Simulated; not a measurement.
Pb$_{2}$TiO$_{4}$:
```xyz
7
Lattice="3.8274 0.0000 0.0000 0.0000 3.8274 0.0000 0.0000 0.0000 34.0000" Properties=species:S:1:pos:R:3 pbc="T T F"
Pb     1.9137     1.9137    15.0568
O      0.0000     0.0000    15.0393
Ti     0.0000     0.0000    17.0000
O      1.9137     0.0000    17.0000
O      0.0000     1.9137    17.0000
Pb     1.9137     1.9137    18.9432
O      0.0000     0.0000    18.9607
```
Free-standing layer in the xy plane with vacuum along z and no interaction between images.

Relaxed with r²SCAN+D4.

**Question.** All from the unnamed program at the r²SCAN+D4 level (PAW), unless another level is named. Give the electron effective mass with spin–orbit coupling, in the valley at Γ.

**Answer.** 0.46 mₑ.

**Question.** Give the electron affinity (Kohn–Sham).

**Answer.** 2.54 eV.

**Question.** What about the band gap?

**Answer.** 1.86 eV (indirect).

**Question.** What about the HSE06 gap on the r²SCAN+D4 cell?

**Answer.** 2.53 eV.

**Question.** And the HSE06 ionisation potential?

**Answer.** 4.72 eV.

Space group P4/mmm (perovskite (001) sheet A2BX4). The layer was typed in or built on a layer type; whether it exists free-standing was not checked. The r²SCAN+D4 relaxation kept the symmetry of its start; whether a distortion lowers the energy is not shown. No spin polarisation was allowed. Spin–orbit coupling is left out wherever it is not named.

Potentials: the later of the program's two PAW sets.
